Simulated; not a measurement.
## All-electron DFT: LaCN3

System: artificial LaCN3 in the cubic perovskite structure, strained and with atoms displaced.

PBE on plane waves with cell-specific all-electron datasets, no frozen core: scalar relativity, no spin–orbit coupling, cores by Dirac's equation, point nucleus. Brillouin zone: 2×2×2 (shift 0.5, 0.5, 0.5 mesh steps), Fermi–Dirac smearing of 0.15 eV; a denser mesh would shift the values. In metals such a mesh can move stress, forces and moments by their own size. No spin polarisation. Holes or spare electrons on the non-metal atoms can carry spin, which this run forbids. Atoms are numbered as listed.

```
C N La
1.0
     3.87752    0.02597    0.01080
     0.02597    3.82629    0.05173
     0.01080    0.05173    3.69617
C N La
1 3 1
Direct
  0.16261 0.34919 0.53999
  0.62959 0.35877 0.54951
  0.14060 0.85856 0.56953
  0.15303 0.35415 0.06081
  0.64654 0.84793 0.05194
```

Task: Give the forces on the atoms and the pressure.

Result: 
```
atom  Fx (eV/Å)  Fy (eV/Å)  Fz (eV/Å)
  C1      2.192     -0.661     -1.626
  N2     -3.751     -0.242     -0.456
  N3      0.499      0.988      0.037
  N4      1.072     -0.211      1.990
 La5     -0.012      0.127      0.056
```

Stress xx yy zz yz xz xy in GPa, positive in compression: -9.87 -6.13 -7.13 2.83 1.05 1.05.

- Pressure: -7.71 GPa
- Largest force: 3.786 eV/Å
